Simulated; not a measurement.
# Data sheet: SrSnO₃ (DFT)

SrSnO₃:
```cif
data_O3SnSr
_chemical_formula_sum 'Sr1 Sn1 O3'
_space_group_name_H-M_alt 'Pm-3m'
_space_group_IT_number 221
_space_group_name_Hall '-P 4 2 3'
_cell_length_a 4.05867
_cell_length_b 4.05867
_cell_length_c 4.05867
_cell_angle_alpha 90.000
_cell_angle_beta 90.000
_cell_angle_gamma 90.000
loop_
_atom_site_label
_atom_site_type_symbol
_atom_site_symmetry_multiplicity
_atom_site_Wyckoff_symbol
_atom_site_fract_x
_atom_site_fract_y
_atom_site_fract_z
_atom_site_occupancy
Sr1 Sr 1 a 0.00000 0.00000 0.00000 1
Sn1 Sn 1 b 0.50000 0.50000 0.50000 1
O1 O 3 c 0.00000 0.50000 0.50000 1
```

Space group Pm-3m (No. 221), cubic perovskite; conventional cell a = b = c = 4.059 Å, α = β = γ = 90.00°.

Method: PBEsol (plane waves, PAW). The cell and atoms are relaxed at this level. Other levels are named where they apply.

### Cell and energy

- Volume per atom = 13.37 Å³
- Density = 6.32 g/cm³
- Formation energy from the elements (no fitted shifts) = -2.23 eV/atom

### Electronic structure

- Band gap: 1.37 eV (indirect)
- Valence-band maximum: at R
- Conduction-band minimum: at Γ
- Smallest direct gap on the standard path: 2.21 eV
- Electron effective mass: 0.20 mₑ (isotropic)
- HSE06 gap on the PBEsol cell: 3.17 eV

### Mechanics

* **Bulk modulus (Birch–Murnaghan fit)**: 157 GPa
* **Pressure derivative B′**: 4.8
* **Elastic constants (relaxed ions, GPa)**: C11 = 309, C12 = 81.9, C44 = 83.6
* **Mechanical stability**: stable (all eigenvalues of C positive)
* **Hill bulk and shear moduli**: 158 and 94.5 GPa
* **Young's modulus**: 236 GPa
* **Poisson's ratio**: 0.25
* **Debye temperature from the elastic constants**: 539 K

### Dielectric response

Electronic dielectric constant ε∞ (DFPT): 4.33
Static dielectric constant ε0 (ions relaxed, cell fixed): 87.6
Born charges (a third of the trace): Sr +2.59, Sn +4.27, O -2.29 e

### Phonons

Highest zone-centre frequency (without LO–TO term): 690 cm^-1
Zone-centre stability: no imaginary mode at Γ
Dynamical stability on the path: unstable, down to 179i cm⁻¹

The cell is a constructed one: a structure type filled with these elements; the Crystallography Open Database files this formula in space group No. 221, but the cells were not matched. Its standing as an ambient phase is unchecked. Symmetry was held in the PBEsol relaxation. The references are the lowest solids computed at this level, not always the standard phases (solids in place of the gases). Scalar-relativistic: spin–orbit coupling is off unless named, which matters more the heavier the elements.

Potentials: the later of the program's two PAW sets.
